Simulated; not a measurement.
A plane-wave DFT run (scalar-relativistic PAW potentials unless the input names others): input and command.

```yaml
crystal:
  lattice:
    - [-3.2824472504, 3.2824472504, 3.2962243059]
    - [3.2824472504, -3.2824472504, 3.2962243059]
    - [3.2824472504, 3.2824472504, -3.2962243059]
  atoms:
    - { symbol: Li, position: [0.75, 0.25, 0.5] }
    - { symbol: Li, position: [0.0, 0.0, 0.0] }
    - { symbol: Sc, position: [0.25, 0.75, 0.5] }
    - { symbol: Sc, position: [0.5, 0.5, 0.0] }
    - { symbol: F, position: [0.1431715374, 0.4498934991, 0.6932780382] }
    - { symbol: F, position: [0.1998934991, 0.0066154609, 0.8067219618] }
    - { symbol: F, position: [0.7566154609, 0.4498934991, 0.3067219618] }
    - { symbol: F, position: [0.1998934991, 0.3931715374, 0.1932780382] }
    - { symbol: F, position: [0.6068284626, 0.8001065009, 0.8067219618] }
    - { symbol: F, position: [0.5501065009, 0.8568284626, 0.3067219618] }
    - { symbol: F, position: [0.9933845391, 0.8001065009, 0.1932780382] }
    - { symbol: F, position: [0.5501065009, 0.2433845391, 0.6932780382] }
basis:
  ecutwfc: 420
kpoints:
  mp_grid: { grid: [9, 9, 9] }
hamiltonian:
  xc: pbe
scf:
  occupations: { method: gaussian, width: 0.02 }
output:
  forces: true
  eigenvalues: true
  stress: true
```

```bash
dft run input.yaml --threads 1 --pin off --max-ram 2560MiB --backend cpu --events-out ev --progress --plain --runs-dir out
```

Abridged log:
```
Pseudopotentials: kind: paw
Pseudopotential: Li, paw, valence charge 3, recommended cutoff 420 eV (normal)
Pseudopotential: Sc, paw, valence charge 11, recommended cutoff 420 eV (normal)
Pseudopotential: F, paw, valence charge 7, recommended cutoff 420 eV (normal)
Functional definition: PBE
Crystal: 12 atoms, lattice volume = 142.060 Å³
Basis set: ecut = 420 eV, 2779 PW (Γ), exchange–correlation on 80×80×80 points (8 copies of the dense FFT grid, shifted against one another)
Bands: 54, of which v1, the nominal top of the filled ones, is band 42 counted from 1 (41 counted from 0)
Symmetry: 16 space group operations
Space group: I41/amd (ITA 141), of the structure as read, at distance tolerance 5.2e-5 Å
k-points: 75 of 729
Initial density: superposition of atomic densities (neutral atoms: chi_scale 0, normalization atom), corrected by the library's trained network
Initial wavefunctions: pseudopotential atomic-orbital guess
Functional: x = pbe(κ = 0.804, μ = 0.21951497), c = pbe(β = 0.06672455)
SCF iter   1: F=—  HF=-11168.710106 eV  |F-HF|=—  |Δ(HF+E_count)|=         —  Δρ=1.68e-3  dr2=2.80e-3  ethr=1.77e-3  ⟨swp⟩=6.9  Hψ=15203  notcnv=0  defer=3
SCF iter   2: F=—  HF=-11168.710827 eV  |F-HF|=—  |Δ(HF+E_count)|=   7.21e-4  Δρ=9.23e-4  dr2=5.85e-4  ethr=3.34e-6  ⟨swp⟩=2.4  Hψ=8213  notcnv=0  defer=286
SCF iter   3: F=—  HF=-11168.711372 eV  |F-HF|=—  |Δ(HF+E_count)|=   5.46e-4  Δρ=3.98e-4  dr2=1.38e-4  ethr=6.96e-7  ⟨swp⟩=2.0  Hψ=6228  notcnv=0  defer=136
automatic band count: iteration 3 solves 52 bands in place of 54: the levels show a gap, and the empty bands left out lie too high to hold charge; the band table lists the bands solved (type scf.n_extra_bands for more)
SCF iter   4: F=—  HF=-11168.711429 eV  |F-HF|=—  |Δ(HF+E_count)|=   5.64e-5  Δρ=8.84e-5  dr2=7.38e-6  ethr=1.64e-7  ⟨swp⟩=2.9  Hψ=7948  notcnv=0  defer=136
SCF iter   5: F=—  HF=-11168.711387 eV  |F-HF|=—  |Δ(HF+E_count)|=   4.19e-5  Δρ=1.85e-5  dr2=5.72e-7  ethr=8.79e-9  ⟨swp⟩=2.0  Hψ=6744  notcnv=0  defer=136
SCF iter   6: F=-11168.711388 eV  HF=-11168.711388 eV  |F-HF|=4.12e-8  |Δ(HF+E_count)|=   1.06e-6  Δρ=5.86e-6  dr2=3.15e-8  ethr=1.19e-10  ⟨swp⟩=7.0  Hψ=14095  notcnv=0
SCF 1 converged in 6 iterations: F = -11168.711388 eV  dr2 = 3.15e-8
SCF converged after 6 iterations
Free energy (F): -11168.711388 eV
Harris-Foulkes:  -11168.711388 eV  (|F-HF|=4.12e-8)
Internal energy: -11168.711388 eV  (E = F + TS)
E sigma→0 (E₀):  -11168.711388 eV
Fermi energy:    4.610005 eV
--- Forces (eV/Å), atoms counted from 1 ---
  atom   1  Li     0.00000000     0.00000000     0.00000000
  atom   2  Li     0.00000000     0.00000000     0.00000000
  atom   3  Sc     0.00000000     0.00000000     0.00000000
  atom   4  Sc     0.00000000     0.00000000     0.00000000
  atom   5  F      0.00000000     0.00195250    -0.00111337
  atom   6  F     -0.00195250     0.00000000    -0.00111337
  atom   7  F      0.00000000    -0.00195250    -0.00111337
  atom   8  F      0.00195250     0.00000000    -0.00111337
  atom   9  F      0.00000000    -0.00195250     0.00111337
  atom  10  F     -0.00195250     0.00000000     0.00111337
  atom  11  F      0.00000000     0.00195250     0.00111337
  atom  12  F      0.00195250     0.00000000     0.00111337
--- Stress (GPa, compression-positive) ---
        0.000017       0.000000       0.000000
        0.000000       0.000017       0.000000
        0.000000       0.000000       0.029849
  P = ⅓ Tr σ = 0.0100 GPa (0.100 kbar)
```

Apart from outputs, empty bands and the relaxation, which only the reference makes, the input differs from a reference run on usual settings in kpoints.mp_grid.grid: [6, 6, 6] → [9, 9, 9]. The reference, at the same geometry, ended its own course with pressure 0.01 GPa, largest force 0.002 eV/Å, gap on the mesh 6.33 eV. This run converged in 6 SCF iterations with an energy at zero smearing 0.02 meV/atom below the reference's, pressure 0.01 GPa, largest force 0.002 eV/Å, gap on the mesh 6.33 eV.

It took 21 s on 1 thread of Oxide Virtual Turin-like Processor (Zen 5), with other jobs on the host, peak memory 0.71 GiB.